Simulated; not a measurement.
According to plane-wave PAW PBE, In$_{31}$O$_{48}$Sn in the trigonal phase (R-3; Pearson symbol hR80) relaxes to a = 14.554 Å, c = 17.868 Å. In on 9e has 6 nearest neighbours from 2.21 Å (octahedral); In on 9d has 6 nearest neighbours from 2.21 Å (octahedral). Against the elements it lies at -1.54 eV/atom, with no fitted shifts.

Electronic character: no gap, with almost no states at the Fermi level (zero-gap or semimetallic).

Bader charges are In +1.82 to +1.83, O -1.23 to -1.22, Sn +2.34 e.

The start of the workflow was typed in or built on a structure type; neither database checked (COD, Materials Project) lists it. Whether it is the stable phase at ambient conditions was not checked. The cell was relaxed with PBE under the symmetry of its start; its stability against distortions is not shown here. With an odd number of electrons in the cell and no spin polarisation, the count alone makes it a metal. The references are the lowest solids computed at this level, not always the standard phases (solids in place of the gases). Scalar-relativistic: spin–orbit coupling is off unless named, which matters more the heavier the elements.

Potentials: the later of the program's two PAW sets.
